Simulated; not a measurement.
TeO$_{2}$ in space group P2_12_12_1 (No. 19; Te on 4a, O on 4a, O on 4a) under volume change, r²SCAN in a plane-wave PAW code, shape and atoms relaxed at each volume.

```tsv
V (Å³/atom)	E − E(relaxed) (meV/atom)	P (GPa)	gap on the k-mesh (eV)
14.420	14.0	3.51	3.56
14.895	5.8	2.09	3.53
15.370	(withheld)	(withheld)	(withheld)
15.846	0.0	0.01	3.51
16.321	1.1	-0.74	3.50
16.796	4.2	-1.29	3.50
17.272	(withheld)	(withheld)	(withheld)
```

Q: What belongs in the gaps?

A: 
- 15.370, E − E(relaxed) (meV/atom): 1.3
- 15.370, P (GPa): 0.93
- 15.370, gap on the k-mesh (eV): 3.52
- 17.272, E − E(relaxed) (meV/atom): 8.6
- 17.272, P (GPa): -1.67
- 17.272, gap on the k-mesh (eV): 3.52

Q: What does a third-order Birch–Murnaghan fit give for V₀, B₀ and B′?

A: V₀ = 15.85 Å³/atom, B₀ = 26.9 GPa, B′ = 7.1.

The first step of the workflow began from a Materials Project structure, measured or hypothetical; the Crystallography Open Database files this formula in space group No. 19, but the cells were not matched. Its standing as an ambient phase is unchecked. Symmetry was held in the r²SCAN relaxation; its stability against distortions is not shown here. Spin–orbit coupling is left out wherever it is not named.

Potentials: the later of the program's two PAW sets.
